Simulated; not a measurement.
## How far is this MgCd₄S₃ from the hull?

Theory: DFT PBE, scalar-relativistic, plane waves, PAW. All cells share a 420 eV cutoff and Γ-centred k meshes spaced about 0.3 Å⁻¹ or finer (0.25 for metals, 2π included). No spin polarisation.

Energies over the elements count from the elements' standard structures at the same level, with no fitted energy shifts.

These are static total energies at zero pressure. The reference form of S is held partly by dispersion forces, which this level lacks.

The competitors are the elements and 16 reference phases of this chemical system (from databases or known types, among them Cd2S, CdS, CdS2, Mg15Cd, Mg2Cd, Mg3Cd, Mg5Cd, Mg7Cd), relaxed at the same level; other known phases may be missing.

The candidate was reached from: a cell proposed by chemical analogy.

```cif
data_structure
_symmetry_space_group_name_H-M 'P-3m1'
_symmetry_Int_Tables_number 164
_cell_length_a 3.8450
_cell_length_b 3.8450
_cell_length_c 14.6915
_cell_angle_alpha 90.000
_cell_angle_beta 90.000
_cell_angle_gamma 120.000
_cell_volume 188.10
loop_
_atom_site_label
_atom_site_type_symbol
_atom_site_symmetry_multiplicity
_atom_site_Wyckoff_symbol
_atom_site_fract_x
_atom_site_fract_y
_atom_site_fract_z
_atom_site_occupancy
Mg1 Mg 1 a 0.00000 0.00000 0.00000 1
Cd1 Cd 2 d 0.66667 0.33333 0.39191 1
Cd2 Cd 2 d 0.66667 0.33333 0.20838 1
S1 S 1 b 0.00000 0.00000 0.50000 1
S2 S 2 d 0.33333 0.66667 0.09921 1
```

Problem. Is it stable, and against what?

Solution. Not stable. Its formation energy is -0.586 eV/atom. The lowest competing mixture at this composition is this:

```csv
phase,space group,source,share of atoms,ΔE_f (eV/atom)
Cd,-,element,0.2500,-0.0060
CdS,P6_3mc (No. 186),COD,0.5000,-0.660
MgS,Fm-3m (No. 225),textbook type,0.2500,-1.444
```

The lowest database cell of Cd (-0.0060) lies slightly below the reference, hence the non-zero entry.

The mixture lies at -0.693 eV/atom, and the candidate lies 107 meV/atom above it (106 meV/atom from unrounded values). It is metastable at best. Phonons aren't part of this comparison.
